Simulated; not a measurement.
## CoSn: ¹¹⁹Sn Mössbauer parameters

Cell: a Materials Project structure (computed, not necessarily an observed phase), atoms as given.

Space group P6/mmm (No. 191); a = 5.2460, c = 4.1876 Å, γ = 120.00°.

| site | Wyckoff | site symmetry | x | y | z |
| --- | --- | --- | --- | --- | --- |
| Co | 3f | mmm | 0.0000 | 0.5000 | 0.0000 |
| Sn4 | 2d | -6m2 | 0.6667 | 0.3333 | 0.5000 |
| Sn6 | 1a | 6/mmm | 0.0000 | 0.0000 | 0.0000 |

One atom of each set is listed.

Method: Kohn–Sham DFT, r2SCAN, plane waves and PAW, scalar-relativistic, collinear spin, 500 eV cutoff, Γ-centred 7×7×8 k-points, Fermi–Dirac smearing 0.05 eV. Start moments as typed (μB): 2 on each Co, none on the rest.

Isomer shifts (against SnO₂) follow from the electron density at the nucleus, δ = α(ρ − ρ₀), with α = 0.093 mm s⁻¹ a₀³ and ρ₀ = 183072.84 a₀⁻³ from a line fitted to 8 measured compounds at this level of theory (rms miss 0.14 mm/s). ΔE_Q = ½eQV_zz(1 + η²/3)^½ with Q = -0.132 b for the 23.9 keV state.

**Question.** What would the ¹¹⁹Sn spectrum's parameters be?

**Answer.** 

| site | atoms | first shell | ρ − ρ₀ (a₀⁻³) | δ (mm/s) | ΔE_Q (mm/s) | η |
| --- | --- | --- | --- | --- | --- | --- |
| Sn4 | 2 | 6 Co at 2.58 Å, 3 Sn at 3.03 Å | 17.6 | 1.63 | 1.83 | 0.00 |
| Sn6 | 1 | 6 Co at 2.62 Å | 20.6 | 1.91 | -3.96 | 0.00 |

The shifts of Sn4, Sn6 are in the range of covalently or intermetallically bonded tin.

The program didn't check the stability of this electronic state in full, so a lower one may lie near. With no gap above 0.1 eV, as in a metal, the gradients can converge slowly in k. Without spin–orbit coupling (the program notes it for Sn) the gradients can shift by some per cent, and by up to a factor of two, as the program warns. With these PAW files V_zz is typically within 2 to 3 % of all-electron values, but misses above 10 % occur on Sn. The start moments die out, and the run ends without spin.

The run took 5 min of wall time (5.1 min of CPU time) and 1.8 GiB at its peak, on 1 thread of Arm Neoverse V2 (aarch64; 8 cores open to the job, memory cap 3.0 GiB, no GPU), a shared host with a load of 0.5 a core.
